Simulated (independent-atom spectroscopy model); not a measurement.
**X-ray reflectivity of TiO₂ / Al₂O₃**

Model calculation of the specular X-ray reflectivity by Parratt recursion with Névot-Croce roughness and Henke factors; no beam divergence or background; θ is the grazing angle of incidence, not 2θ. Photon energy 8047.8 eV; layers from the top.

```tsv
layer	density (g/cm³)	thickness (nm)	roughness of its top (nm)
TiO₂	4.22	12.8	0.98
Al₂O₃	3.95	substrate	0.14
```

```csv
θ (°),log₁₀ R
0.1,-0.02
0.15,-0.03
0.2,-0.04
0.25,-0.07
0.3,-0.55
0.35,-1.08
0.4,-1.51
0.45,-1.90
0.5,-2.20
0.55,-2.39
0.6,-2.56
0.65,-2.76
0.7,-3.00
0.75,-3.26
0.8,-3.48
0.85,-3.61
0.9,-3.71
0.95,-3.84
1,-4.04
1.05,-4.31
1.1,-4.60
1.15,-4.77
1.2,-4.80
1.25,-4.85
1.3,-4.98
1.35,-5.24
1.4,-5.64
1.45,-6.09
1.5,-6.10
1.55,-5.93
1.6,-5.91
1.65,-6.05
1.7,-6.40
1.75,-7.10
1.8,-8.81
1.85,-7.14
1.9,-6.82
1.95,-6.78
2,-6.91
2.05,-7.19
2.1,-7.51
2.15,-7.58
2.2,-7.43
2.25,-7.35
2.3,-7.36
2.35,-7.44
2.4,-7.56
2.45,-7.64
2.5,-7.67
2.55,-7.68
```

The reflectivity stays below one half from 0.3° on. Away from its ends the grid shows 3 minima deeper than 0.02 in log₁₀ R, and log₁₀ R is -7.7 at 2.55°.
